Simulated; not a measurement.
ZnSiP$_{2}$:
Space group I-42d (No. 122); a = b = 5.353 Å, c = 10.446 Å, α = β = γ = 90.00°

```
atom  site  symmetry       x       y       z
----  ----  --------  ------  ------  ------
Zn      4a      -4..  0.0000  0.0000  0.0000
Si      4b      -4..  0.0000  0.0000  0.5000
P       8d       .2.  0.2500  0.2355  0.3750
```
(The calculation used a cell of 8 atoms; values per cell refer to that cell.)

Relaxed with PBEsol.

Q: Decompose the optical modes at the zone centre into irreducible representations, and say which are infrared and Raman allowed.

A: Point group -42m: Γ_opt = A1 + 2A2 + 3B1 + 3B2 + 6E. Infrared: B2, E. Raman: A1, B1, B2, E.

Q: Assign frequencies (DFPT, PBEsol (plane waves, PAW); without the LO–TO term).

A: E 100, B1 130, B2 143, E 179, E 256, A2 322, B1 323, E 328, A1 332, B2 344, A2 378, E 454, B1 460, E 482, B2 483 cm⁻¹.

Subscripts of B labels follow the axes of the standard setting.

The PBEsol relaxation kept the symmetry of its start; of distortions, only those at the zone centre were tested.

Potentials: the later of the program's two PAW sets.
